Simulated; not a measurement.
NaCl:
```
CELL_PARAMETERS angstrom
      0.00000     2.82604     2.82604
      2.82604     0.00000     2.82604
      2.82604     2.82604     0.00000
ATOMIC_POSITIONS crystal
  Na 0.00000 0.00000 0.00000
  Cl 0.50000 0.50000 0.50000
```

Relaxed with HSE06. Special points in fractions of this cell's reciprocal vectors: Γ (0.000, 0.000, 0.000); X (0.500, 0.000, 0.500); U (0.625, 0.250, 0.625); K (0.375, 0.375, 0.750); L (0.500, 0.500, 0.500); W (0.500, 0.250, 0.750).

**Question.** List the band energies nearest the valence-band maximum at these points for plane-wave PAW HSE06.

**Answer.** In eV from the valence-band maximum; about four levels below and three above (degenerate sets whole), none deeper than 8.9 eV; points with the same levels are listed once.

| k | below | above |
|---|---|---|
| Γ | 0.00 0.00 0.00 | 6.45 12.54 12.54 12.54 |
| X | -1.76 -0.64 -0.64 | 8.97 9.39 12.84 |
| U | -1.49 -1.17 -0.53 | 9.64 10.45 12.01 |
| L | -2.02 -0.28 -0.28 | 8.60 12.20 12.43 12.43 |
| W | -1.25 -1.25 -0.79 | 10.31 11.10 11.10 |

Space group Fm-3m (rock salt). Symmetry was held in the HSE06 relaxation. The hybrid was solved on a coarse mesh, the path and, where they were found, the r²SCAN edge points; its band edges are the extreme levels among these.

Potentials: the earlier of the program's two PAW sets. The files were generated under PBE; for other functionals the program regenerates the frozen cores, and for LDA and PBEsol the local potential too.
